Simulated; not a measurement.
**How far is this GaSb₂ from the hull?**

Theory: DFT PBE, scalar-relativistic, plane waves, PAW. Settings: cutoff 420 eV, Γ-centred meshes spaced at most about 0.3 Å⁻¹, and about 0.25 Å⁻¹ or finer for metals (2π included), Gaussian smearing. No spin polarisation.

Energies over the elements count from the elements' standard structures at the same level, with no fitted energy shifts.

All energies are static (0 K, no zero-point motion). Spin–orbit coupling, which can matter for Sb, is left out.

The competitors are the elements and 3 reference phases of this chemical system (from databases or known types: Ga3Sb, GaSb, GaSb3), relaxed at the same level; other known phases may be missing.

The candidate was reached from: random cell.

```
Ga Sb
1.0
     3.20105    0.00000    0.00000
    -1.60053    2.77219    0.00000
     0.00000    0.00000    8.93938
Ga Sb
1 2
Cartesian
  0.0000 0.0000 4.4697
  0.0000 0.0000 7.3767
  0.0000 0.0000 1.5627
```

The lowest competing mixture at this composition:

| phase | space group | source | share of atoms | ΔE_f (eV/atom) |
| --- | --- | --- | --- | --- |
| Sb | - | element | 0.3333 | -0.0015 |
| GaSb | F-43m (No. 216) | COD | 0.6667 | -0.166 |

The lowest database cell of Sb (-0.0015) lies slightly below the reference, hence the non-zero entry.

Problem. What are the hull's energy here, the candidate's formation energy and its margin?

Solution. The hull lies at -0.111 eV/atom, the weighted sum of the last column. The candidate has 0.176 eV/atom, which is 0.29 eV/atom above it. The candidate matches no cell in the subsets of the Crystallography Open Database and the Materials Project at hand. The margin is far too high for a likely synthesis. Shaken at random and relaxed again it fell by 70 meV/atom, so it probably isn't a firm minimum.
